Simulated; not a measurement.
Values for one crystal, relaxed and computed with an electronic-structure code at the LDA level (PAW); other levels are named.

Volume per atom: 10.50 Å³
Band gap: 5.41 eV (indirect)
Highest zone-centre frequency (without LO–TO term): 1033 cm⁻¹
Debye temperature from the elastic constants: 606 K
Zero-point energy: 87.7 meV/atom
Vibrational entropy at 300 K: 15.3 J/(K·mol of atoms)
Pressure derivative B′: 4.9

Question: Pick the material that matches.
A. K2HfF6, Fm-3m (K on 8c, Hf on 4a, F on 24e)
B. B2O3, P3_121 (B on 6c, O on 6c, O on 3a)
C. ScOF, P2_1/c (Sc on 4e, O on 4e, F on 4e)
D. HfSiO4, I4_1/amd (Hf on 4a, Si on 4b, O on 16h)

Answer: D, HfSiO4, I4_1/amd (Hf on 4a, Si on 4b, O on 16h)

The LDA relaxation kept the symmetry of its start. No spin polarisation was allowed. Scalar-relativistic: spin–orbit coupling is off unless named, which matters more the heavier the elements.

Potentials: the later of the program's two PAW sets.
